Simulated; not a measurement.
SnC (zinc blende, F-43m) at seven volumes, plane-wave PAW PBE, scaled uniformly. One row is withheld.

```csv
V (Å³/atom),P (GPa),gap on the k-mesh (eV)
14.976,?,?
15.469,8.78,0.97
15.963,4.02,0.80
16.457,0.00,0.62
16.950,-3.38,0.45
17.444,-6.22,0.28
17.938,-8.61,0.11
```

Question: Fit the shown pressures and predict the withheld one.

Answer: Third-order Birch–Murnaghan: P = (3/2)B₀(x^(7/2) − x^(5/2))[1 + (3/4)(B′ − 4)(x − 1)] with x = (V₀/V)^(2/3). Least squares on the six rows gives V₀ = 16.457 Å³/atom, B₀ = 122.5 GPa, B′ = 4.74. At V = 14.976, x = 1.0649 and P = 14.45 GPa. The run itself gave 14.43 GPa.

Question: Do the same for the gap.

Answer: A parabola in y = ln(V/V₀) gives E_g = 0.62 + (-5.8)y + (-2)y² eV; at y = -0.0943 that is 1.15 eV. The run gave 1.14 eV.

The start of the workflow was typed in or built on a structure type; neither database checked (COD, Materials Project) lists it. Its standing as an ambient phase is unchecked. Symmetry was held in the PBE relaxation; its stability against distortions is not shown here. Its formation energy is positive at this level, so the cell may be metastable or incomplete. Scalar-relativistic: spin–orbit coupling is off unless named, which matters more the heavier the elements.

Potentials: the later of the program's two PAW sets.
